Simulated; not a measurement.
A run. Input:

Input:
```yaml
crystal:
  lattice:
    - [3.70303, 0.0, 0.0]
    - [0.0, 3.70303, 0.0]
    - [0.0, 0.0, 4.27272]
  atoms:
    - { symbol: C, position: [0.91597, 0.08403, 0.25] }
    - { symbol: C, position: [0.41597, 0.41597, 0.0] }
    - { symbol: C, position: [0.08403, 0.91597, 0.75] }
    - { symbol: C, position: [0.58403, 0.58403, 0.5] }
    - { symbol: C, position: [0.3798, 0.82611, 0.997] }
    - { symbol: C, position: [0.67389, 0.8798, 0.747] }
    - { symbol: C, position: [0.6202, 0.17389, 0.497] }
    - { symbol: C, position: [0.32611, 0.1202, 0.247] }
    - { symbol: C, position: [0.8798, 0.67389, 0.253] }
    - { symbol: C, position: [0.17389, 0.6202, 0.503] }
    - { symbol: C, position: [0.1202, 0.32611, 0.753] }
    - { symbol: C, position: [0.82611, 0.3798, 0.003] }
kpoints:
  mp_grid: { grid: [7, 7, 6] }
hamiltonian:
  xc: r2scan
  pseudopotentials: { kind: paw }
scf:
  occupations: { method: gaussian, width: 0.05 }
relax:
  f_tol: 0.02
  max_steps: 150
  cell: {}
output: { eigenvalues: true }
```

Output (shortened):

```
Pseudopotential: C, paw, valence charge 4
Functional definition: r2SCAN
Crystal: 12 atoms, lattice volume = 58.589 Å³
Basis set: ecut = 500 eV, 1487 PW (Γ), exchange–correlation on 120×120×128 points (64 copies of the dense FFT grid, shifted against one another)
Bands: 36, of which v1, the nominal top of the filled ones, is band 24 counted from 1 (23 counted from 0)
Symmetry: 8 space group operations
Space group: P43212 (ITA 96), of the structure as read, at distance tolerance 3.9e-5 Å
k-points: 40 of 294 (time reversal used)
SCF 1 converged in 6 iterations: F = -3004.117915 eV  dr2 = 2.49e-8
relax step   1: F+E_penalty+E_count = -3004.11791545 eV  Δ(F+E_penalty+E_count) = +0.000e0 eV  max|allowed force component| = 3.039e0 eV/Å  Δτ_max = 0.0000 Å  P = +63.002 GPa  Ω = 58.589 Å³  (6 SCF iters, dr2 threshold 1.00e-7 eV, accepted)
Crystal: 12 atoms, lattice volume = 63.079 Å³
Basis set: ecut = 500 eV, 1601 PW (Γ), exchange–correlation on 120×120×128 points (64 copies of the dense FFT grid, shifted against one another)
SCF 2 converged in 6 iterations: F = -3006.787867 eV  dr2 = 2.44e-8
relax step   2: F+E_penalty+E_count = -3006.78786731 eV  Δ(F+E_penalty+E_count) = -2.670e0 eV  max|allowed force component| = 1.078e0 eV/Å  Δτ_max = 0.0787 Å  P = +25.386 GPa  Ω = 63.079 Å³  energy of the carried Pulay correction = -2.266e-3 eV  (6 SCF iters, …
Crystal: 12 atoms, lattice volume = 66.343 Å³
Basis set: ecut = 500 eV, 1657 PW (Γ), exchange–correlation on 120×120×128 points (64 copies of the dense FFT grid, shifted against one another)
SCF 3 converged in 5 iterations: F = -3007.384977 eV  dr2 = 1.04e-6
relax step   3: F+E_penalty+E_count = -3007.38497708 eV  Δ(F+E_penalty+E_count) = -5.971e-1 eV  max|allowed force component| = 7.506e-2 eV/Å  Δτ_max = 0.0510 Å  P = +5.749 GPa  Ω = 66.343 Å³  energy of the carried Pulay correction = -3.812e-3 eV  (5 SCF …
Crystal: 12 atoms, lattice volume = 66.733 Å³
Basis set: ecut = 500 eV, 1689 PW (Γ), exchange–correlation on 120×120×128 points (64 copies of the dense FFT grid, shifted against one another)
SCF 4 converged in 5 iterations: F = -3007.378551 eV  dr2 = 6.38e-8
relax step   4: F+E_penalty+E_count = -3007.37855110 eV  Δ(F+E_penalty+E_count) = +6.426e-3 eV  max|allowed force component| = 3.131e-1 eV/Å  Δτ_max = 0.0093 Å  P = +3.100 GPa  Ω = 66.733 Å³  energy of the carried Pulay correction = -3.991e-3 eV  (5 SCF …
Crystal: 12 atoms, lattice volume = 66.871 Å³
Basis set: ecut = 500 eV, 1705 PW (Γ), exchange–correlation on 120×120×128 points (64 copies of the dense FFT grid, shifted against one another)
SCF 5 converged in 7 iterations: F = -3007.401790 eV  dr2 = 1.05e-11
relax step   5: F+E_penalty+E_count = -3007.40179002 eV  Δ(F+E_penalty+E_count) = -1.681e-2 eV  max|allowed force component| = 1.686e-2 eV/Å  Δτ_max = 0.0023 Å  P = +2.383 GPa  Ω = 66.871 Å³  energy of the carried Pulay correction = -4.055e-3 eV  (7 SCF iters, accepted)
Crystal: 12 atoms, lattice volume = 67.283 Å³
SCF 6 converged in 4 iterations: F = -3007.406112 eV  dr2 = 1.73e-7
relax step   6: F+E_penalty+E_count = -3007.40611249 eV  Δ(F+E_penalty+E_count) = -4.322e-3 eV  max|allowed force component| = 5.220e-3 eV/Å  Δτ_max = 0.0026 Å  P = +0.002 GPa  Ω = 67.283 Å³  energy of the carried Pulay correction = -4.242e-3 eV  (4 SCF …
Crystal: 12 atoms, lattice volume = 67.284 Å³
SCF 7 converged in 4 iterations: F = -3007.406115 eV  dr2 = 1.95e-10
relax step   7: F+E_penalty+E_count = -3007.40611525 eV  Δ(F+E_penalty+E_count) = -2.757e-6 eV  max|allowed force component| = 1.965e-3 eV/Å  Δτ_max = 0.0002 Å  P = +0.003 GPa  Ω = 67.284 Å³  energy of the carried Pulay correction = -4.243e-3 eV  (4 SCF …
Crystal: 12 atoms, lattice volume = 67.284 Å³
Basis set: ecut = 500 eV, 1705 PW (Γ), exchange–correlation on 120×120×144 points (64 copies of the dense FFT grid, shifted against one another)
SCF 8 converged in 5 iterations: F = -3007.412637 eV  dr2 = 8.33e-12
relax step   8: F+E_penalty+E_count = -3007.41263705 eV  Δ(F+E_penalty+E_count) = -6.522e-3 eV  max|allowed force component| = 1.674e-3 eV/Å  Δτ_max = 0.0000 Å  P = +0.141 GPa  Ω = 67.284 Å³  stress off target by 3.01e-1 GPa  SCF on the basis re-selected at …
Crystal: 12 atoms, lattice volume = 67.309 Å³
SCF 9 converged in 3 iterations: F = -3007.412649 eV  dr2 = 9.28e-9
relax step   9: F+E_penalty+E_count = -3007.41264906 eV  Δ(F+E_penalty+E_count) = -1.200e-5 eV  max|allowed force component| = 6.430e-4 eV/Å  Δτ_max = 0.0002 Å  P = +0.001 GPa  Ω = 67.309 Å³  energy of the carried Pulay correction = -8.914e-6 eV  (3 SCF …
Crystal: 12 atoms, lattice volume = 67.309 Å³
SCF 10 converged in 3 iterations: F = -3007.412660 eV  dr2 = 1.04e-10
relax step  10: F+E_penalty+E_count = -3007.41265968 eV  Δ(F+E_penalty+E_count) = -1.062e-5 eV  max|allowed force component| = 6.322e-4 eV/Å  Δτ_max = 0.0000 Å  P = +0.001 GPa  Ω = 67.309 Å³  stress off target by 6.53e-3 GPa  SCF on the basis re-selected at …
SCF converged after 3 iterations
Stability not checked: this state was not tested for a lower state beside it, because too few of the mixer's solves of this state at the end of the SCF gave a …
Free energy (F): -3007.412660 eV
Harris-Foulkes:  -3007.412660 eV  (|F-HF|=1.73e-11)
Internal energy: -3007.412660 eV  (E = F + TS)
E sigma→0 (E₀):  -3007.412660 eV
Fermi energy:    14.998906 eV
--- Per-component energies (eV) ---
  E_band       = 205.283849
  E_kinetic    = 1089.392420
  E_local      = -664.835076  (includes V_loc(G=0)·N_el)
  E_nonlocal   = 315.555165
  E_hartree    = 144.016891
  E_xc         = -571.581250
  E_vxc        = -789.184309  (∫ρ·V_xc dr)
  E_paw        = -1205.810082  (= ΣΔE_a)
  E_vpaw       = -75.015677  (= ΣTr[D̂ρ^β])
  E_aug_tail   = 0.000052  (compensation charges beyond the density's cutoff)
  E_vtau       = 41.337612  (kinetic-family band-sum trace: ∫τ·v_τ [+ j·A + Jᵃ·Aᵃ] dr)
  E_ewald      = -2113.853495
  E_core_change = -0.297285  (= ΣΔE_core)
  E_smearing   =  0.000000  (= −TS)
  E_closure    = 0.000000  (closes the sum)
  Σ components = -3007.412660   (vs F -3007.412660, Δ=0.00e0)
--- Forces (eV/Å), atoms counted from 1 ---
  atom   1  C      0.00019418    -0.00019418     0.00000000
  atom   2  C      0.00019418     0.00019418     0.00000000
  atom   3  C     -0.00019418     0.00019418     0.00000000
  atom   4  C     -0.00019418    -0.00019418     0.00000000
  atom   5  C      0.00011365    -0.00063218    -0.00009330
  atom   6  C      0.00063218     0.00011365    -0.00009330
  atom   7  C     -0.00011365     0.00063218    -0.00009330
  atom   8  C     -0.00063218    -0.00011365    -0.00009330
  atom   9  C      0.00011365     0.00063218     0.00009330
  atom  10  C      0.00063218    -0.00011365     0.00009330
  atom  11  C     -0.00011365    -0.00063218     0.00009330
  atom  12  C     -0.00063218     0.00011365     0.00009330
  max |Σ_I F_I| component: 1.08e-16 eV/Å
--- Stress (GPa, compression-positive) ---
        0.004571       0.000000       0.000000
        0.000000       0.004571       0.000000
        0.000000       0.000000      -0.006531
  P = ⅓ Tr σ = 0.0009 GPa (0.009 kbar)
--- Band table (eV; the first three rows and the last of 40) ---
  k-point 0: bands = ["-9.4319", "-4.3640", "-4.3640", "-1.1863", "-0.8821", "-0.3090", "-0.3090", "3.4760", "3.5071", "3.5071", "3.7473", "4.8937", "5.1199", "5.7664", "5.7664", "7.1107", "7.9372", "7.9372", "8.3068", "8.5238", "10.3367", "10.5654", …
  k-point 1: bands = ["-9.2801", "-5.7994", "-2.8831", "-1.0655", "-0.7822", "-0.3850", "-0.0044", "2.2548", "2.9925", "3.2143", "3.7432", "4.8149", "5.8660", "6.2793", "6.5786", "7.1664", "7.7164", "8.0100", "8.2120", "8.8896", "10.3382", "10.3583", …
  k-point 2: bands = ["-8.8272", "-7.0611", "-1.5278", "-0.7268", "-0.5266", "-0.2945", "0.1919", "0.9698", "2.5070", "2.7454", "2.9228", "5.0606", "6.4679", "7.0322", "7.2809", "7.3173", "7.4355", "8.1278", "8.7519", "9.1321", "10.1337", "10.4766", …
  k-point 39: bands = ["-5.5167", "-5.5167", "-4.4536", "-4.4536", "-2.5882", "-2.5882", "-1.5945", "-1.5945", "5.8015", "5.8015", "6.5111", "6.5111", "7.1099", "7.1099", "7.7420", "7.7420", "9.1845", "9.1845", "9.7565", "9.7565", "10.3264", "10.3264", …
--- Relaxed structure (8 steps of the walk, 7 accepted, 2 SCFs on fresh bases) ---
  F+E_penalty+E_count = -3007.41265968 eV   max|allowed force component| = 6.322e-4 eV/Å   (the final SCF, on the basis selected at the relaxed cell)
  cell:  # Å, volume = 67.3091 Å³
    - [3.795564652143888, 0.0, 0.0]
    - [0.0, 3.795564652143888, 0.0]
    - [0.0, 0.0, 4.672198844694727]
  atoms:
    - { symbol: C, position: [0.9239582199514055, 0.07604178004859448, 0.25] }
    - { symbol: C, position: [0.4239582199514056, 0.4239582199514056, 0.0] }
    - { symbol: C, position: [0.07604178004859448, 0.9239582199514055, 0.7500000000000001] }
    - { symbol: C, position: [0.5760417800485946, 0.5760417800485946, 0.5] }
    - { symbol: C, position: [0.3788607197868135, 0.8329538196125374, 0.9663705487923269] }
    - { symbol: C, position: [0.6670461803874627, 0.8788607197868135, 0.716370548792327] }
    - { symbol: C, position: [0.6211392802131865, 0.16704618038746263, 0.466370548792327] }
    - { symbol: C, position: [0.33295381961253745, 0.1211392802131865, 0.21637054879232706] }
    - { symbol: C, position: [0.8788607197868135, 0.6670461803874627, 0.283629451207673] }
    - { symbol: C, position: [0.16704618038746263, 0.6211392802131865, 0.533629451207673] }
    - { symbol: C, position: [0.1211392802131865, 0.33295381961253745, 0.7836294512076731] }
    - { symbol: C, position: [0.8329538196125374, 0.3788607197868135, 0.03362945120767301] }
```

Cost: roughly 100 core-seconds on shared cores.

Space group P4_32_12. The start of the workflow was typed in or built on a structure type; neither database checked (COD, Materials Project) lists it. It is not the phase usual at ambient conditions (space group No. 194, 227). The cell was relaxed with r²SCAN under the symmetry of its start; whether a distortion lowers the energy is not shown.

Potentials: the later of the program's two PAW sets.

The program is a plane-wave DFT code.
